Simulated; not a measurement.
## fluorite-structured RaSi2

Method: PBEsol, scalar-relativistic; no spin polarisation; PAW, 600 eV, Γ-centred 8×8×8 mesh, 0.05 eV Gaussian smearing; PAW files: the program's generated set soft_2.

```
CELL_PARAMETERS angstrom
0.00000 3.67599 3.67599
3.67599 0.00000 3.67599
3.67599 3.67599 0.00000
ATOMIC_POSITIONS crystal
Ra 0.00000 0.00000 0.00000
Si 0.25000 0.25000 0.25000
Si 0.75000 0.75000 0.75000
```

The structure was built from a prototype; whether the compound forms in it isn't claimed.

The cell above was scaled in volume, its shape and atoms being fixed by the lattice's symmetry. Energies are counted from the cell above.

```csv
V (Å³/atom),ΔE (meV/atom),P from the stress (GPa)
31.791,5.05,1.31
32.453,1.16,0.62
33.116,0.00,-0.01
33.778,1.29,-0.56
34.440,4.75,-1.06
```

**Question.** Do the energies and the pressures agree? Compare −ΔE/ΔV between neighbouring points (1 meV/Å³ = 0.1602 GPa) with the mean of their pressures.

**Answer.** 
```json
{"interval (Å³/atom)": "31.79 to 32.45", "−ΔE/ΔV (GPa)": "0.9", "mean P (GPa)": "1.0"}
{"interval (Å³/atom)": "32.45 to 33.12", "−ΔE/ΔV (GPa)": "0.3", "mean P (GPa)": "0.3"}
{"interval (Å³/atom)": "33.12 to 33.78", "−ΔE/ΔV (GPa)": "-0.3", "mean P (GPa)": "-0.3"}
{"interval (Å³/atom)": "33.78 to 34.44", "−ΔE/ΔV (GPa)": "-0.8", "mean P (GPa)": "-0.8"}
```
They differ by 0.03 GPa at most.

**Question.** What do the two routes give for V0, B0 and B0′?

**Answer.** A third-order Birch–Murnaghan fit of the energies: V0 = 33.09 Å³/atom, B0 = 30 GPa, B0′ = 4.7. A polynomial of P in ln V, with B = −dP/d ln V at P = 0: V0 = 33.11 Å³/atom, B0 = 30 GPa, B0′ = 4.5.

B0·V0 = 29.6 GPa × 33.09 Å³ = 6.11 eV/atom sets the scale: near the minimum ΔE ≈ ½ B0 V0 x², with x = V/V0 − 1, and a pressure of 0.30 GPa squeezes the volume by about 1 %. At the ends of the curve: x = −3.9 % predicts 4.7 meV/atom and the run gives 5.1; x = +4.1 % predicts 5.1 meV/atom and the run gives 4.7. The lopsidedness is anharmonic: atoms resist being pushed together more than being pulled apart.

No spin–orbit coupling, a notable omission for heavy elements. The run is a metal.

Cost: 5 of the runs behind this (PBEsol single point; inputs of 3 atoms) took 1.5 to 7.2 s of wall time each (median 1.6 s), on 4 threads of Arm Neoverse V1. Launch command: `dft run input.yaml --threads 4 --pin off --max-ram 4096MiB --backend cpu --events-out ev --progress --plain --runs-dir out`. The hosts were shared, and the program was a development build.
